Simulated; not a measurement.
Relaxed-ion elastic tensor of KNbO3 in space group R3m (No. 160; K on 3a, Nb on 3a, O on 9b) in GPa (Voigt order), the unnamed program at the PBE level (PAW); density 4.45 g/cm³, 13.42 Å³ per atom.

```
  195   69.6   43.0  -34.4    0.0    0.0
 69.6    195   43.0   34.4    0.0    0.0
 43.0   43.0    191    0.0    0.0    0.0
-34.4   34.4    0.0   23.7    0.0    0.0
  0.0    0.0    0.0    0.0   23.7  -34.4
  0.0    0.0    0.0    0.0  -34.4   62.5
```

**Question.** Is the crystal mechanically stable?

**Answer.** Yes: the smallest eigenvalue of C is 3.7 GPa.

**Question.** Work out the Voigt and Reuss bounds. Is their mean of use?

**Answer.** K_V = 99.0, K_R = 98.6; G_V = 50.3, G_R = 8.6 GPa. The bounds lie so far apart that a Hill average or a Debye temperature from it would say little.

This is a known low-temperature phase of the composition, computed here at zero pressure and temperature. The PBE relaxation kept the symmetry of its start; of distortions, only those at the zone centre were tested. No spin polarisation was allowed.

Potentials: the later of the program's two PAW sets.
